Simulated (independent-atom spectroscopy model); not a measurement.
# X-ray reflectivity of Sc / La / GaN

Model calculation of the specular X-ray reflectivity by Parratt recursion with Névot-Croce roughness and Henke factors; no beam divergence or background; θ is the grazing angle of incidence, not 2θ. Photon energy 17479.3 eV; layers from the top.

```
layer  density (g/cm³)  thickness (nm)  roughness of its top (nm)
   Sc             2.81            23.9                       0.71
   La              5.4            7.06                       0.56
  GaN             6.15       substrate                       0.45
```

(θ (°), log₁₀ R): (0.060, -0.01), (0.070, -0.01), (0.080, -0.02), (0.090, -0.02), (0.100, -0.03), (0.110, -0.06), (0.120, -0.21), (0.130, -0.28), (0.140, -0.15), (0.150, -0.24), (0.160, -1.03), (0.170, -1.48), (0.180, -1.54), (0.190, -1.83), (0.200, -2.10), (0.210, -2.08), (0.220, -2.08), (0.230, -2.28), (0.240, -2.86), (0.250, -4.46), (0.260, -2.72), (0.270, -2.33), (0.280, -2.22), (0.290, -2.31), (0.300, -2.61), (0.310, -3.24), (0.320, -3.91), (0.330, -3.09), (0.340, -2.78), (0.350, -2.72), (0.360, -2.84), (0.370, -3.15), (0.380, -3.78), (0.390, -6.13), (0.400, -3.97), (0.410, -3.60), (0.420, -3.54), (0.430, -3.64), (0.440, -3.81), (0.450, -3.94), (0.460, -3.99), (0.470, -4.09), (0.480, -4.40), (0.490, -5.16), (0.500, -4.82), (0.510, -4.17), (0.520, -3.89), (0.530, -3.81), (0.540, -3.89), (0.550, -4.17)

The reflectivity stays below one half from 0.16° on. Away from its ends the grid shows 5 minima deeper than 0.02 in log₁₀ R, and log₁₀ R is -4.2 at 0.55°.
